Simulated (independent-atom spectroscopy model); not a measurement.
Calculated by the mixture rule from the Elam, Ravel and Sieber tables (narrow beam). Densities come from database cells, mostly DFT-relaxed, and some compounds are hypothetical. Photon energy 10 keV.

Question: Which material comes closest to a target of 110 for μ/ρ (cm²/g)?
A. AlAs (3.76 g/cm³)
B. Li₂MnCu₃O₈ (4.512 g/cm³)
C. Dy₅Si₃C (7.622 g/cm³)
D. MnVBiO₅ (5.516 g/cm³)
E. Al₄W (6.126 g/cm³)

Answer: D. The values are AlAs 37.20; Al₄W 70.77; MnVBiO₅ 109.9; Li₂MnCu₃O₈ 129.7; Dy₅Si₃C 262.6.
